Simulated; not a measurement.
## Two-dimensional W₂CS₂, first-principles data

W2CS2:
```
CELL_PARAMETERS angstrom
      3.06634     0.00000     0.00000
     -1.53317     2.65553     0.00000
      0.00000     0.00000    38.00000
ATOMIC_POSITIONS crystal
  S  0.00000 0.00000 0.42203
  W  0.66667 0.33333 0.46483
  C  0.00000 0.00000 0.50000
  W  0.33333 0.66667 0.53517
  S  0.00000 0.00000 0.57797
```
The layer is periodic in x and y and isolated along z.

Method: PBE (plane waves, PAW). Lattice and atoms are relaxed at this level; other levels are named.

Structure:

```yaml
In-plane lattice: a = 3.066 Å
distance_between_the_outermost_nuclei: 5.93 Å
```

Electronic structure:

```yaml
electronic_character: metallic
work_function: 5.15 eV
Gap with spin–orbit coupling: none
```

Phonons:

```yaml
highest_zone_centre_frequency: 636 cm^-1
Dynamical stability at Γ: no clearly imaginary mode
```

Space group P-3m1 (M2XT2 MXene (hcp sites)-type). The layer was typed in or built on a layer type; whether it exists free-standing was not checked. The cell was relaxed with PBE under the symmetry of its start. No spin polarisation was allowed. As this level gives no gap, phonon frequencies hold no LO–TO term and depend on the k-mesh and smearing (Fermi–Dirac, 0.1 eV here). Spin–orbit coupling is left out wherever it is not named.

Potentials: the later of the program's two PAW sets.
